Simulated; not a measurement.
MoSe:
```
CELL_PARAMETERS angstrom
      3.10694     0.00000     0.00000
      0.00000     3.10694     0.00000
      0.00000     0.00000     3.10694
ATOMIC_POSITIONS crystal
  Mo 0.00000 0.00000 0.00000
  Se 0.50000 0.50000 0.50000
```

Relaxed with PBEsol. Special points in fractions of this cell's reciprocal vectors: Γ (0.000, 0.000, 0.000); X (0.000, 0.500, 0.000); M (0.500, 0.500, 0.000); R (0.500, 0.500, 0.500).

### Question
List the band energies nearest the Fermi level at these points for PBEsol (plane waves, PAW).

### Answer
In eV from the Fermi level; about four levels below and three above (degenerate sets whole), none deeper than 8.9 eV; points with the same levels are listed once.

```json
[
 {"k": "Γ", "below": "-3.85 -3.85 -1.91 -1.91 -1.91", "above": "0.61 0.61 0.61"},
 {"k": "X", "below": "-3.91 -3.91 -2.87", "above": "0.94 2.03 4.47 4.47"},
 {"k": "M", "below": "-3.41 -1.10 -1.10 -0.33", "above": "0.36 2.33 5.08"},
 {"k": "R", "below": "-7.95 -7.95 -7.95", "above": "2.46 2.46 2.90 2.90 2.90"}
]
```

Space group Pm-3m (CsCl type). The cell is a constructed one: a structure type filled with these elements; neither database checked (COD, Materials Project) lists it. Whether it is the stable phase at ambient conditions was not checked. Symmetry was held in the PBEsol relaxation; its stability against distortions is not shown here. The run is not spin-polarised. Scalar-relativistic: spin–orbit coupling is off unless named, which matters more the heavier the elements.

Potentials: the earlier of the program's two PAW sets. The files were generated under PBE; for other functionals the program regenerates the frozen cores, and for LDA and PBEsol the local potential too.
